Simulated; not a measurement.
Input:

Input:
```yaml
crystal:
  lattice:
    - [0.0, 3.7149039044, 3.7149039044]
    - [3.7149039044, 0.0, 3.7149039044]
    - [3.7149039044, 3.7149039044, 0.0]
  atoms:
    - { symbol: Si, position: [0.75, 0.75, 0.75] }
    - { symbol: Si, position: [0.5, 0.5, 0.5] }
    - { symbol: O, position: [0.625, 0.625, 0.125] }
    - { symbol: O, position: [0.625, 0.125, 0.625] }
    - { symbol: O, position: [0.625, 0.625, 0.625] }
    - { symbol: O, position: [0.125, 0.625, 0.625] }
kpoints:
  mp_grid: { grid: [4, 4, 4] }
hamiltonian:
  xc: hse06
  pseudopotentials: { kind: paw }
scf:
  n_extra_bands: 6
  occupations: { method: fixed }
output:
  eigenvalues: true
  eigenstates:
    e_range: [-9.0, 16.2]
    kpoints:
      - [0.0, 0.0, 0.5]  # VBM
      - [0.0, 0.0, 0.0]  # CBM
      - [0.0, 0.0, 0.0]  # GAMMA
      - [0.5, 0.0, 0.5]  # X
      - [0.5, 0.5, 0.5]  # L
      - [0.5, 0.25, 0.75]  # W
      - [0.375, 0.375, 0.75]  # K
      - [0.625, 0.25, 0.625]  # U
```

Output (shortened):

```
Pseudopotential: Si, paw, valence charge 4
Pseudopotential: O, paw, valence charge 6
Functional definition: HSE06
davidson cushion auto → on  (no smearing: the cushion is to keep the highest requested band from converging to the state above it …
Crystal: 6 atoms, lattice volume = 102.535 Å³
Basis set: ecut = 420 eV, 1989 PW (Γ)
Bands: 22, of which v1, the nominal top of the filled ones, is band 16 counted from 1 (15 counted from 0)
Symmetry: 48 space group operations
Space group: Fd-3m (ITA 227), of the structure as read, at distance tolerance 4.7e-5 Å
k-points: 8 of 64
SCF iter   1: F=—  HF=-3548.106438 eV  |F-HF|=—  |Δ(HF+E_count)|=         —  Δρ=1.40e-3  dr2=1.35e-3  ethr=1.77e-3  ⟨swp⟩=2.0  Hψ=1370  notcnv=0
preconditioner: auto → none
iter 2 solved again at ethr=3.77e-7 eV; its pass at ethr=4.23e-6 eV (dr2=1.21e-4 eV) is discarded
SCF iter   2: F=-3548.107500 eV  HF=-3548.107262 eV  |F-HF|=2.37e-4  |Δ(HF+E_count)|=   8.24e-4  Δρ=5.32e-4  dr2=1.20e-4  ethr=3.77e-7  ⟨swp⟩=2.2  Hψ=995  notcnv=0  defer=2
SCF 1 stopped early in 2 iterations: F = -3548.107500 eV  dr2 = 1.20e-4
Crystal: 6 atoms, lattice volume = 102.535 Å³
Exchange kernel: α = 0.2500, screened, ω = 0.2079 Å⁻¹, Wigner–Seitz truncation, v(0) = 1045.2544 eV·Å³, q-mesh 4×4×4, nearest image of the exchange supercell L …
Frozen-core exchange: fock
SCF iter   1: F=—  HF=-3548.822666 eV  |F-HF|=—  |Δ(HF+E_count)|=         —  Δρ=5.82e-3  dr2=2.91e-2  ethr=3.76e-6  ⟨swp⟩=7.6  Hψ=938  notcnv=0
preconditioner: auto → none
SCF iter   2: F=—  HF=-3548.813085 eV  |F-HF|=—  |Δ(HF+E_count)|=   9.58e-3  Δρ=3.33e-3  dr2=4.45e-3  ethr=3.76e-6  ⟨swp⟩=4.1  Hψ=691  notcnv=0
SCF iter   3: F=—  HF=-3548.821618 eV  |F-HF|=—  |Δ(HF+E_count)|=   8.53e-3  Δρ=1.33e-3  dr2=1.62e-3  ethr=3.76e-6  ⟨swp⟩=4.1  Hψ=542  notcnv=0
SCF iter   4: F=—  HF=-3548.821043 eV  |F-HF|=—  |Δ(HF+E_count)|=   5.75e-4  Δρ=1.73e-4  dr2=3.99e-5  ethr=3.76e-6  ⟨swp⟩=3.0  Hψ=448  notcnv=0
SCF iter   5: F=—  HF=-3548.821167 eV  |F-HF|=—  |Δ(HF+E_count)|=   1.24e-4  Δρ=1.65e-4  dr2=2.27e-5  ethr=7.82e-8  ⟨swp⟩=4.8  Hψ=591  notcnv=0
SCF iter   6: F=-3548.821159 eV  HF=-3548.821159 eV  |F-HF|=6.66e-8  |Δ(HF+E_count)|=   7.18e-6  Δρ=2.90e-5  dr2=1.06e-6  ethr=6.89e-8  ⟨swp⟩=3.1  Hψ=506  notcnv=0
SCF 2 stopped early in 6 iterations: F = -3548.821159 eV  dr2 = 1.06e-6
hybrid outer 1: dexx = +1.079e-2 eV, tail = 1.61e-5 eV
Crystal: 6 atoms, lattice volume = 102.535 Å³
Exchange kernel: α = 0.2500, screened, ω = 0.2079 Å⁻¹, Wigner–Seitz truncation, v(0) = 1045.2544 eV·Å³, q-mesh 4×4×4, nearest image of the exchange supercell L …
Frozen-core exchange: fock
SCF iter   1: F=—  HF=-3548.821249 eV  |F-HF|=—  |Δ(HF+E_count)|=         —  Δρ=4.15e-5  dr2=6.82e-7  ethr=2.51e-7  ⟨swp⟩=3.6  Hψ=424  notcnv=0
preconditioner: auto → none
SCF iter   2: F=—  HF=-3548.821249 eV  |F-HF|=—  |Δ(HF+E_count)|=   2.49e-7  Δρ=1.28e-5  dr2=1.16e-7  ethr=2.02e-9  ⟨swp⟩=4.9  Hψ=647  notcnv=0
iter 3 solved again at ethr=1.48e-11 eV; its pass at ethr=2.47e-10 eV (dr2=4.72e-9 eV) is discarded
SCF iter   3: F=-3548.821249 eV  HF=-3548.821249 eV  |F-HF|=4.10e-9  |Δ(HF+E_count)|=   1.68e-9  Δρ=3.67e-6  dr2=1.21e-8  ethr=1.48e-11  ⟨swp⟩=2.9  Hψ=954  notcnv=0
SCF 3 converged in 3 iterations: F = -3548.821249 eV  dr2 = 1.21e-8
hybrid outer 2: dexx = +1.329e-7 eV, tail = 3.10e-8 eV, Δε = 1.12e-3 eV (about 5.96e-5 eV left of the loop's levels)
the search or the solves at the SCF's close seem to have found levels that the self-consistency loop had missed (the run counts 4) …
NSCF: frozen V_eff on 8 k-points
hybrid SCF converged: 2 outer / 9 inner (+2 warm-up), last move |dexx| = 1.33e-7 eV, tail = 3.10e-8 eV
Stability not checked (fock_operator)
Free energy (F): -3548.821249 eV
Frozen-core exchange: fock
Harris-Foulkes:  -3548.821249 eV  (|F-HF|=4.10e-9)
Internal energy: -3548.821249 eV  (E = F + TS)
E sigma→0 (E₀):  -3548.821249 eV
Fermi energy:    -1.161363 eV
--- Per-component energies (eV) ---
  E_band       = -277.516491
  E_kinetic    = 809.392711
  E_local      = -2628.811769  (includes V_loc(G=0)·N_el)
  E_nonlocal   = 234.392802
  E_hartree    = 998.058504
  E_xc         = -327.977323
  E_vxc        = -377.691297  (∫ρ·V_xc dr)
  E_exx        = -92.233471  (= α·E_x^exact, valence–valence)
  E_paw        = -1651.833348  (= ΣΔE_a)
  E_vpaw       = -126.463300  (= ΣTr[D̂ρ^β])
  E_aug_tail   = 0.010369  (compensation charges beyond the density's cutoff)
  E_ewald      = -889.594852
  E_core_change = -0.224872  (= ΣΔE_core)
  E_smearing   =  0.000000  (= −TS)
  E_closure    = 0.000000  (closes the sum)
  Σ components = -3548.821249   (vs F -3548.821249, Δ=0.00e0)
  [band-id]    e_kinetic+e_local+e_nonlocal+2·e_hartree+e_vxc+2·e_exx+e_vpaw+e_augmentation_tail = -277.520417   (vs E_band -277.516491, Δ=-3.93e-3)
--- Band table (eV; the first three rows and the last of 8) ---
  k-point 0: bands = ["-22.1114", "-20.0071", "-20.0071", "-20.0071", "-11.7059", "-7.3515", "-7.3515", "-7.3515", "-3.8732", "-3.8732", "-3.2661", "-3.2661", "-3.2661", "-1.1668", "-1.1668", "-1.1668", "5.9642", "9.5159", "9.5159", "9.5159", "9.6123", "12.5691"]
  k-point 1: bands = ["-21.9396", "-20.3086", "-20.0123", "-20.0123", "-11.1755", "-7.5844", "-7.2145", "-7.2145", "-3.8333", "-3.7980", "-3.7980", "-3.2618", "-3.2618", "-1.6472", "-1.6472", "-1.1641", "6.7384", "9.3345", "10.1296", "10.2203", "10.2203", "11.2610"]
  k-point 2: bands = ["-21.6857", "-20.6836", "-20.0175", "-20.0175", "-10.5116", "-7.9625", "-7.0683", "-7.0683", "-4.3566", "-3.6691", "-3.6691", "-3.2396", "-3.2396", "-2.1890", "-2.1890", "-1.1614", "8.3467", "8.5854", "9.1849", "11.1937", "11.1937", "12.5785"]
  k-point 7: bands = ["-21.2157", "-21.2157", "-20.0292", "-20.0292", "-9.2949", "-9.2949", "-6.7959", "-6.7959", "-4.2616", "-4.2616", "-3.4382", "-3.4382", "-2.6428", "-2.6428", "-1.9976", "-1.9976", "9.2306", "9.2306", "10.2088", "10.2088", "12.0064", "12.0064"]
```

Cost: very roughly 2.3 core-minutes on shared cores.

The points marked VBM and CBM come from a semilocal run.

This is a known high-temperature phase of the composition, computed here at zero pressure and temperature. The cell was relaxed with PBEsol under the symmetry of its start. At this level the phase is dynamically unstable (imaginary phonons).

Potentials: the later of the program's two PAW sets.

The program is a plane-wave DFT code.
